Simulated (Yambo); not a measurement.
Yambo run on GaAs (wurtzite, space group P6_3mc, No. 186). The wavefunctions are PBE (stringent potentials; Quantum ESPRESSO, PseudoDojo norm-conserving, 114 Ry, without SOC) ones on a 3×3×2 mesh (44 occupied bands); a = 3.9910 Å, b = 3.9910 Å, c = 6.5716 Å, α = 90.00°, β = 90.00°, γ = 120.00°.

Yambo input:

```
rim_cut
gw0
dyson
el_el_corr
HF_and_locXC
cohsex
em1s
RandQpts= 1000000
RandGvec= 1 Ry
EXXRLvcs= 114 Ry
VXCRLvcs= 456 Ry
Chimod= "HARTREE"
% BndsRnXs
 17 | 420 |
%
NGsBlkXs= 15 Ry
% LongDrXs
 1.0 | 1.0 | 1.0 |
%
ExtendOut
% QPkrange
 1 | 1 | 44 | 45 |
%
```

k points by index: 1 = Γ.

Table of the .qp output:

```
#    K-point    Band    Eo [eV]    E [eV]    E-Eo [eV]    Vxc [eV]    Vnlxc [eV]    Sc|Eo [eV]    Re(Z)    Im(Z)
#
    1    44    0.000000    -2.689953    -2.689953    -14.42351    -16.18353    -0.929925    1.000000    0.000000
    1    45    0.503582    -1.274335    -1.777917    -14.79820    -10.66748    -5.908632    1.000000    0.000000
```
(The two width columns are left out.) Convergence of these settings isn't established.

Geometry relaxed with PBEsol.

This is not the ordinary phase of the substance; no match was found in the copy of COD used, and its stability was not checked.
